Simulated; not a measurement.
Crystals of one structure type (zinc blende), relaxed and computed with DFT-HSE06 with PAW potentials.

```tsv
crystal	a (Å)	gap (eV)	spin order and moments (μB)	B₀ by P(V) fit (GPa)
BN	3.596	5.81	not spin-polarised	404
AlN	4.366	4.56	not spin-polarised	212
VN	?	?	?	?
GaN	4.498	3.00	not spin-polarised	198
```

### Question
Some entries are withheld; supply them.

### Answer

- VN, a (Å): 4.516
- VN, gap (eV): 0.13
- VN, spin order and moments (μB): ferromagnetic; net 1.00 per atom; largest site about 2.3
- VN, B₀ by P(V) fit (GPa): 197

Spin orders computed, not proven ground states: VN, zinc blende ferromagnetic. Zinc blende is not the usual ambient phase of any of these: AlN and GaN are usually wurtzite, VN rock salt and BN hexagonal. All cells were relaxed under the symmetry of their starts (and spin orders); stability against distortions was not tested throughout. Spin–orbit coupling is left out wherever it is not named.

Potentials: the later of the program's two PAW sets.
